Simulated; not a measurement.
SiBW:
```cif
data_B4Si4W4
_chemical_formula_sum 'Si4 B4 W4'
_space_group_name_H-M_alt 'Cmcm'
_space_group_IT_number 63
_space_group_name_Hall '-C 2c 2'
_cell_length_a 3.14189
_cell_length_b 13.36570
_cell_length_c 3.13347
_cell_angle_alpha 90.000
_cell_angle_beta 90.000
_cell_angle_gamma 90.000
loop_
_space_group_symop_operation_xyz
  'x, y, z'
  '-x, -y, -z'
  '-x, -y, z+1/2'
  'x, y, -z+1/2'
  'x, -y, -z'
  '-x, y, z'
  '-x, y, -z+1/2'
  'x, -y, z+1/2'
  'x+1/2, y+1/2, z'
  '-x+1/2, -y+1/2, -z'
  '-x+1/2, -y+1/2, z+1/2'
  'x+1/2, y+1/2, -z+1/2'
  'x+1/2, -y+1/2, -z'
  '-x+1/2, y+1/2, z'
  '-x+1/2, y+1/2, -z+1/2'
  'x+1/2, -y+1/2, z+1/2'
loop_
_atom_site_label
_atom_site_type_symbol
_atom_site_symmetry_multiplicity
_atom_site_Wyckoff_symbol
_atom_site_fract_x
_atom_site_fract_y
_atom_site_fract_z
_atom_site_occupancy
Si1 Si 4 c 0.00000 0.70305 0.25000 1
B1 B 4 c 0.00000 0.53292 0.25000 1
W1 W 4 c 0.00000 0.10291 0.75000 1
```
(The calculation used a cell of 6 atoms; values per cell refer to that cell.)

Relaxed with r²SCAN.

Task: Which orbitals make up the states near the Fermi level in DFT-r²SCAN with PAW potentials?

Result: Within 0.5 eV of the Fermi level: W 5d 65 %, Si 3p 11 %, B 2p 11 %, Si 3s 5 %. Projections are on Löwdin-orthogonalised atomic valence shells; empty p or d shells of many metals are not among them.

Task: Tabulate the density of states.

Result: States/eV per cell of 6 atoms, in 0.25 eV bins, energy from the Fermi level.

| E (eV) | total | W 5d | Si 3p | B 2p |
|---|---|---|---|---|
| -7.85 | 2.56 | 0.65 | 0.80 | 0.74 |
| -7.60 | 2.97 | 0.75 | 0.83 | 0.99 |
| -7.35 | 1.86 | 0.52 | 0.51 | 0.61 |
| -7.10 | 1.94 | 0.57 | 0.50 | 0.66 |
| -6.85 | 1.99 | 0.59 | 0.48 | 0.72 |
| -6.60 | 2.11 | 0.64 | 0.50 | 0.78 |
| -6.35 | 2.46 | 0.73 | 0.59 | 0.95 |
| -6.10 | 2.44 | 0.77 | 0.63 | 0.87 |
| -5.85 | 1.65 | 0.59 | 0.32 | 0.61 |
| -5.60 | 1.91 | 0.78 | 0.37 | 0.60 |
| -5.35 | 2.56 | 1.24 | 0.41 | 0.70 |
| -5.10 | 3.75 | 1.93 | 0.46 | 1.00 |
| -4.85 | 2.76 | 1.38 | 0.42 | 0.65 |
| -4.60 | 2.68 | 1.44 | 0.51 | 0.44 |
| -4.35 | 3.38 | 1.81 | 0.74 | 0.45 |
| -4.10 | 3.91 | 2.06 | 0.97 | 0.48 |
| -3.85 | 4.68 | 2.34 | 1.37 | 0.48 |
| -3.60 | 4.60 | 2.44 | 1.33 | 0.42 |
| -3.35 | 3.09 | 1.96 | 0.69 | 0.22 |
| -3.10 | 2.24 | 1.49 | 0.46 | 0.16 |
| -2.85 | 2.15 | 1.33 | 0.53 | 0.17 |
| -2.60 | 1.44 | 0.94 | 0.28 | 0.13 |
| -2.35 | 1.16 | 0.80 | 0.18 | 0.11 |
| -2.10 | 1.19 | 0.84 | 0.15 | 0.13 |
| -1.85 | 1.10 | 0.81 | 0.11 | 0.12 |
| -1.60 | 0.74 | 0.55 | 0.08 | 0.07 |
| -1.35 | 0.63 | 0.47 | 0.07 | 0.06 |
| -1.10 | 1.00 | 0.75 | 0.10 | 0.10 |
| -0.85 | 1.39 | 1.03 | 0.13 | 0.14 |
| -0.60 | 1.57 | 1.14 | 0.15 | 0.16 |
| -0.35 | 1.82 | 1.28 | 0.19 | 0.19 |
| -0.10 | 2.25 | 1.47 | 0.25 | 0.26 |
| 0.15 | 2.23 | 1.42 | 0.24 | 0.25 |
| 0.40 | 1.81 | 1.04 | 0.23 | 0.21 |
| 0.65 | 2.06 | 1.11 | 0.25 | 0.30 |
| 0.90 | 2.77 | 1.44 | 0.33 | 0.47 |
| 1.15 | 2.80 | 1.43 | 0.35 | 0.46 |
| 1.40 | 2.50 | 1.31 | 0.33 | 0.39 |
| 1.65 | 2.99 | 1.68 | 0.32 | 0.41 |
| 1.90 | 3.62 | 2.08 | 0.34 | 0.46 |
| 2.15 | 3.89 | 2.19 | 0.40 | 0.47 |
| 2.40 | 3.75 | 2.13 | 0.39 | 0.40 |
| 2.65 | 3.03 | 1.56 | 0.39 | 0.33 |
| 2.90 | 4.25 | 1.95 | 0.58 | 0.46 |
| 3.15 | 3.96 | 1.76 | 0.55 | 0.41 |
| 3.40 | 3.48 | 1.38 | 0.51 | 0.42 |
| 3.65 | 3.02 | 1.09 | 0.47 | 0.38 |
| 3.90 | 2.83 | 0.92 | 0.44 | 0.41 |
| 4.15 | 2.89 | 0.87 | 0.47 | 0.43 |
| 4.40 | 3.28 | 1.03 | 0.56 | 0.55 |
| 4.65 | 2.03 | 0.59 | 0.36 | 0.39 |

The start of the workflow was typed in or built on a structure type; neither database checked (COD, Materials Project) lists it. Its standing as an ambient phase is unchecked. The cell was relaxed with r²SCAN under the symmetry of its start; whether a distortion lowers the energy is not shown. The run is not spin-polarised. Spin–orbit coupling is left out wherever it is not named.

Potentials: the earlier of the program's two PAW sets. The files were generated under PBE; for other functionals the program regenerates the frozen cores, and for LDA and PBEsol the local potential too.
